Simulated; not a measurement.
A comparison from first-principles data. Bulk modulus and its pressure derivative give the pressure that a small compression needs; a soft, simple solid makes a sensitive pressure gauge, a stiff one a good anvil or seat.

Si serves as the reference. Hydrostatic compression by 5 % of the volume (V₀/V = 1.0526), no change of phase.

Computed with a plane-wave PAW program. B₀, B₀′: r²SCAN, Birch–Murnaghan fit of energy against volume; volume per atom: r²SCAN, relaxed cell.

Runs started from generated or typed cells of the structure named: Si. Whether these are the forms stable at ambient conditions was not checked: LaAg3Al2 (P6/mmm, hP6); LaRh3B2 (P6/mmm, hP6); LuRu3B2 (P6/mmm, hP6). Spin–orbit coupling is left out unless named.

Working rules: linear estimate = B₀ × compression; P = (B₀/B₀′)[(V₀/V)^B₀′ − 1]; modulus under load = B₀ + B₀′P; relative pressure = P/P_ref.

| crystal | B₀ (GPa) | B₀′ | V (Å³/atom) | linear estimate (GPa) | Murnaghan pressure (GPa) | modulus there (GPa) | pressure (relative) |
|---|---|---|---|---|---|---|---|
| Si (diamond type), reference | 96.8 | 4.2 | 20.17 | 4.8 | 5.537 | 120 | 1.00 |
| LaAg3Al2 (P6/mmm, hP6) | 87.0 | 4.9 | 20.22 | 4.4 | 5.070 | 112 | 0.51 |
| LaRh3B2 (P6/mmm, hP6) | 206 | 4.3 | 13.65 | 10 | 11.81 | 257 | 2.1 |
| LuRu3B2 (P6/mmm, hP6) | 242 | 4.3 | 12.85 | 12 | 13.88 | 302 | 2.5 |

Problem. Check the column «pressure (relative)» against the rules: one row is wrong. Find and correct it.

Solution. The row of LaAg3Al2 (P6/mmm, hP6) shows 0.51. From its own inputs, relative pressure: 5.070/5.537 = 0.92. The other rows agree with the rules.

With the correction: In order of relative pressure, highest first: LuRu3B2 (P6/mmm, hP6) (2.5 ± 0.13), LaRh3B2 (P6/mmm, hP6) (2.1 ± 0.11), Si (1.00 ± 0.051), LaAg3Al2 (P6/mmm, hP6) (0.92 ± 0.047). The ± follows from allowances picked for this note (B₀ 5 %, B₀′ 0.4), carried to first order and added in quadrature, each row's own inputs moving alone; ≈ joins neighbours closer than their two ± added in quadrature.

B₀′ is the least certain number of such a fit, often by half a unit. Where several phases of a formula are at hand, those over 0.1 eV/atom above the lowest were not drawn (by r²SCAN where it compared them, else by the largest value; a layered or molecular lowest phase counts only with a dispersion term); other phases could lie lower still. Rows were sampled with a lean to familiar crystals, related or not, whatever their agreement with measurement; tables with many equal figures were not kept. Limits of the draw: no layered crystals, B₀′ of 2 to 8; no unfamiliar magnets, and cubic perovskites only if shown or known to be stable. As a rule kept out of such tables: 4f compounds, open-shell compounds run without a Hubbard term, cells found unstable in the tests at hand, cells close to a higher symmetry, and runs set to a pressure or over 12 % in volume from the crystal's fullest run.
